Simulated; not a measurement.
The start is a generated trial cell of AlFe in the AFLOW prototype AB_hP6_154_a_b (B9, as in HgS). Cell shape, volume and atoms are optimised at zero target pressure with PBEsol (plane waves to 420 eV, PAW, scalar-relativistic). The first steps use a coarse 11×11×5 k-mesh.

Initial structure:
```yaml
crystal:
  lattice:
    - [3.26602, 0.00000, 0.00000]
    - [-1.63301, 2.82845, 0.00000]
    - [0.00000, 0.00000, 7.48229]
  atoms:
    - { symbol: Al, position: [0.71980, 0.00000, 0.66667] }
    - { symbol: Al, position: [0.00000, 0.71980, 0.33333] }
    - { symbol: Al, position: [0.28020, 0.28020, 0.00000] }
    - { symbol: Fe, position: [0.48890, 0.00000, 0.16667] }
    - { symbol: Fe, position: [0.00000, 0.48890, 0.83333] }
    - { symbol: Fe, position: [0.51110, 0.51110, 0.50000] }
```
Spin-polarised start, with parallel moments on Fe.

Q: By how much does the energy per atom fall from start to end?

A: About 2.3 eV/atom.

Q: What band gap does the relaxed structure have at this level?

A: No gap (metallic).

Q: Give the final cell and atomic positions.

A: 
```cif
data_AlFe
_chemical_formula_sum 'Al1 Fe1'
_space_group_name_H-M_alt 'Pm-3m'
_space_group_IT_number 221
_space_group_name_Hall '-P 4 2 3'
_cell_length_a 2.84539
_cell_length_b 2.84539
_cell_length_c 2.84539
_cell_angle_alpha 90.000
_cell_angle_beta 90.000
_cell_angle_gamma 90.000
loop_
_atom_site_label
_atom_site_type_symbol
_atom_site_symmetry_multiplicity
_atom_site_Wyckoff_symbol
_atom_site_fract_x
_atom_site_fract_y
_atom_site_fract_z
_atom_site_occupancy
Al1 Al 1 b 0.50000 0.50000 0.50000 1
Fe1 Fe 1 a 0.00000 0.00000 0.00000 1
```

Final values are on a 16×16×16 k-mesh of the relaxed cell. The start holds a very short contact (Al–Fe 1.87 Å). Spin state reached: ferromagnetic (net 0.34 μB/atom), from parallel starting moments; other spin orders were not run from this start.

The run could not lose the symmetry of its start.
